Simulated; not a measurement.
With r²SCAN (plane waves, PAW), CoPtO₂ in the trigonal phase (R-3m; Co on 3b, Pt on 3a, O on 6c) relaxes to a = 2.821 Å, c = 17.803 Å. Co has 6 nearest neighbours from 1.89 Å (octahedral); Pt has 2 nearest neighbours from 2.00 Å (linear); O has 4 nearest neighbours from 1.89 Å (tetrahedral). Against the elements it lies at -1.06 eV/atom, with no fitted shifts.

Electronic character: metallic (no gap). Gap from r²SCAN with spin–orbit coupling: none (metallic).

An equation-of-state fit gives a bulk modulus of 2560 kbar. Bader charges are Co +1.47, Pt +0.49, O -0.98 e.

The cell was relaxed with r²SCAN under the symmetry of its start. The run is not spin-polarised. No Hubbard U is applied. Without spin polarisation and U, an open-shell compound can come out a false metal. The references are the lowest solids computed at this level, not always the standard phases (solids in place of the gases). Scalar-relativistic: spin–orbit coupling is off unless named, which matters more the heavier the elements.

Potentials: the later of the program's two PAW sets.
